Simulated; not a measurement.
A starting guess for GaN:

```xyz
2
Lattice="2.5238 0.0000 0.0000 0.0000 2.5238 0.0000 0.0000 0.0000 2.5238" Properties=species:S:1:pos:R:3 pbc="T T T"
Ga     0.0000     0.0000     0.0000
N      1.2619     1.2619     1.2619
```

Q: What pressure does plane-wave PAW PBE find here?

A: 63.9 GPa.

Q: Cell and atoms are relaxed under the start's symmetry. What changes?

A: The volume grows by 28.3 % and the energy changes by -356 meV/atom; space group Pm-3m. Structure at the end of this first relaxation, on a coarse k-mesh:
```xyz
2
Lattice="2.7422 0.0000 0.0000 0.0000 2.7422 0.0000 0.0000 0.0000 2.7422" Properties=species:S:1:pos:R:3 pbc="T T T"
Ga     0.0000     0.0000     0.0000
N      1.3711     1.3711     1.3711
```

A made-up cell: these elements were put on the sites of a structure type; neither database checked (COD, Materials Project) lists it. It is not the phase usual at ambient conditions (wurtzite, space group No. 186). The cell was relaxed with PBE under the symmetry of its start; its stability against distortions is not shown here.

Potentials: the earlier of the program's two PAW sets.
